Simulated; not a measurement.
An input:

Input:
```yaml
crystal:
  lattice:
    - [2.2834349557, -3.4269838789, 0.0]
    - [2.2834349557, 3.4269838789, 0.0]
    - [0.0, 0.0, 12.5836607693]
  atoms:
    - { symbol: Hg, position: [0.8359954081, 0.1640045919, 0.4960188074] }
    - { symbol: Hg, position: [0.1640045919, 0.8359954081, 0.9960188074] }
    - { symbol: Br, position: [0.1089770304, 0.8910229696, 0.3659443579] }
    - { symbol: Br, position: [0.8910229696, 0.1089770304, 0.8659443579] }
    - { symbol: Br, position: [0.4372838402, 0.5627161598, 0.1260368347] }
    - { symbol: Br, position: [0.5627161598, 0.4372838402, 0.6260368347] }
kpoints:
  mp_grid: { grid: [7, 7, 3] }
hamiltonian:
  xc: r2scan
  dispersion: d4
  pseudopotentials: { kind: paw }
scf:
  occupations: { method: gaussian, width: 0.01 }
relax:
  f_tol: 0.01
  max_steps: 60
  cell: { stress_tol: 0.008 }
output: { eigenvalues: true }
```

**Question.** How many symmetry operations and irreducible k-points will the run report?

**Answer.** 4 operations, 32 of 147 k-points.

**Question.** With a cutoff of 500 eV, how many plane waves at Γ?

**Answer.** 5033.

It took about 6 core-minutes (a rough figure) on shared server cores.

Space group Cmc2_1. The workflow started from an entry of the Crystallography Open Database (COD). Whether it is the stable phase at ambient conditions was not checked. The cell was relaxed with r²SCAN+D4 under the symmetry of its start; whether a distortion lowers the energy is not shown. Spin–orbit coupling is left out wherever it is not named.

Potentials: the later of the program's two PAW sets.

The program is a plane-wave DFT code.
